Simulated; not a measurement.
Input:

W2C (space group P-31m)

```xyz
9
Lattice="5.2006 0.0000 0.0000 -2.6003 4.5038 0.0000 0.0000 0.0000 4.7375" Properties=species:S:1:pos:R:3 pbc="T T T"
W      1.7370     3.0085     1.1740
W      0.8633     1.4953     3.5634
W      1.7266     0.0000     1.1740
W      3.4739     0.0000     3.5634
W     -0.8633     1.4953     1.1740
W     -1.7370     3.0085     3.5634
C      0.0000     0.0000     0.0000
C      2.6003     1.5013     2.3687
C      0.0000     3.0025     2.3687
```

This relaxed cell (volume V₀) is scaled evenly in all directions, its shape held. The atoms relax within the cell's symmetry.

All values below come from PBEsol (plane waves to 420 eV, PAW, scalar-relativistic). k mesh 10×10×10 (Γ-centred), Fermi-Dirac smearing 0.05 eV. The energy includes the smearing's −TS. Stress and pressure are positive under compression. With the shape held, the modulus is that of even scaling; a crystal free to change shape is softer. Spin-orbit coupling is left out, though W is heavy. This structure of W2C comes from the Materials Project and wasn't matched to a measured cell, so whether it has been observed is unchecked. W2C is run without spin polarisation. W2C was relaxed with its symmetry unable to fall. ΔE is measured from the relaxed starting cell.

The scan covers V/V₀ from 0.840 to 1.160 in 13 points.

Question: What is the fitted pressure derivative B₀′?

Answer: 4.5.

Question: What bulk modulus at fixed cell shape B₀ follows from a third-order Birch-Murnaghan fit?

Answer: 353 GPa.

(Under strain, the slope of the energy per volume gives the stress and its curvature an elastic modulus.)
